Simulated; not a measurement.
## MoW₃Se₈ (P-6m2) at 2 levels of theory

One geometry, relaxed with PBE; plane waves with PAW potentials, scalar-relativistic. No spin polarisation. Gaps are the least over mesh and band path; pressure is positive in compression.

```yaml
crystal:
  lattice:
    - [3.32049, 0.00000, 0.00000]
    - [-1.66025, 2.87563, 0.00000]
    - [0.00000, 0.00000, 31.55205]
  atoms:
    - { symbol: Mo, position: [0.00000, 0.00000, 0.50000] }
    - { symbol: W, position: [0.00000, 0.00000, 0.00000] }
    - { symbol: W, position: [0.00000, 0.00000, 0.25077] }
    - { symbol: W, position: [0.00000, 0.00000, 0.74923] }
    - { symbol: Se, position: [0.33333, 0.66667, 0.05319] }
    - { symbol: Se, position: [0.33333, 0.66667, 0.55289] }
    - { symbol: Se, position: [0.66667, 0.33333, 0.19758] }
    - { symbol: Se, position: [0.66667, 0.33333, 0.69604] }
    - { symbol: Se, position: [0.66667, 0.33333, 0.30396] }
    - { symbol: Se, position: [0.66667, 0.33333, 0.80242] }
    - { symbol: Se, position: [0.33333, 0.66667, 0.94681] }
    - { symbol: Se, position: [0.33333, 0.66667, 0.44711] }
```

| level | cutoff (eV) | k mesh | gap (eV) | pressure (GPa) |
| --- | --- | --- | --- | --- |
| PBE | 420 | 12×12×1 | 1.22 | 0.0 |

Problem. What comes out on the same cell with LDA?

Solution.
| level | cutoff (eV) | k mesh | gap (eV) | pressure (GPa) |
| --- | --- | --- | --- | --- |
| LDA | 420 | 12×12×1 | 1.23 | -5.7 |

Spin-orbit coupling matters for the bands of heavy elements and is left out. The cell holds layers, chains or molecules and no dispersion correction was added, so their binding is poorly described.

The structure comes from a generated guess; another structure or a mixture of phases may lie lower.

Wall-clock times with 12 atoms in the input, where recorded: PBE cell relaxation, 3.8 min; PBE single point, 4 min; LDA single point, 4.2 min. They ran on 4 threads of Intel Xeon at 2.5 GHz (Skylake/Cascade Lake). Launch command: `dft run input.yaml --threads 4 --pin off --max-ram 8192MiB --backend cpu --events-out ev --progress --plain --runs-dir out`. The times give a sense of scale, and aren't a controlled comparison. The hosts were shared, and the program was a development build.
